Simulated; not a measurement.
## IrW: computed property card

IrW:
```xyz
2
Lattice="2.7478 0.0000 0.0000 0.0000 2.7478 0.0000 0.0000 0.0000 3.8979" Properties=species:S:1:pos:R:3 pbc="T T T"
Ir     0.0000     0.0000     0.0000
W      1.3739     1.3739     1.9490
```

Space group P4/mmm (No. 123), L1₀ or tetragonal B2; conventional cell a = b = 2.748 Å, c = 3.898 Å, α = β = γ = 90.00°.

Method: plane-wave PAW PBEsol. Geometry: relaxed at this level of theory. Other levels are named where they apply.

Cell and energy:

```json
{
 "volume_per_atom": "14.72 Å³",
 "density": "21.22 g/cm³",
 "Formation energy from the elements (no fitted shifts)": "-0.30 eV/atom"
}
```

Electronic structure:

```json
{
 "electronic_character": "metallic (no gap)",
 "Density of states at the Fermi level": "0.43 states/eV per atom (mean over ±0.08 eV)",
 "Gap with spin–orbit coupling": "none (metallic)"
}
```

Mechanics:

```json
{
  "Bulk modulus (Birch–Murnaghan fit)": "363 GPa",
  "Pressure derivative B′": "4.6",
  "Elastic constants (relaxed ions, GPa)": "C11 = 746, C12 = 105, C13 = 239, C33 = 626, C44 = 253, C66 = 108",
  "mechanical_stability": "stable (all eigenvalues of C positive)",
  "hill_bulk_and_shear_moduli": "365 and 210 GPa",
  "Young's modulus": "530 GPa",
  "Poisson's ratio": "0.26",
  "debye_temperature_from_the_elastic_constants": "425 K"
}
```

Phonons:

```json
{
  "highest_zone_centre_frequency": "157 cm⁻¹",
  "zone_centre_stability": "no imaginary mode at Γ"
}
```

The start of the workflow was typed in or built on a structure type; neither database checked (COD, Materials Project) lists it. COD files the formula under space group No. 51, so this cell is another polymorph or a model. Its standing as an ambient phase is unchecked. The cell was relaxed with PBEsol under the symmetry of its start. No spin polarisation was allowed. As this level gives no gap, shear constants depend on the k-mesh and smearing (Fermi–Dirac, 0.1 eV here). As this level gives no gap, phonon frequencies hold no LO–TO term and depend on the k-mesh and smearing (Fermi–Dirac, 0.1 eV here). Axis ratios of metals converge slowly with the k-mesh, so a and c are less sure than the volume. The references are the lowest solids computed at this level, not always the standard phases. Spin–orbit coupling is left out wherever it is not named.

Potentials: the earlier of the program's two PAW sets. The files were generated under PBE; for other functionals the program regenerates the frozen cores, and for LDA and PBEsol the local potential too.
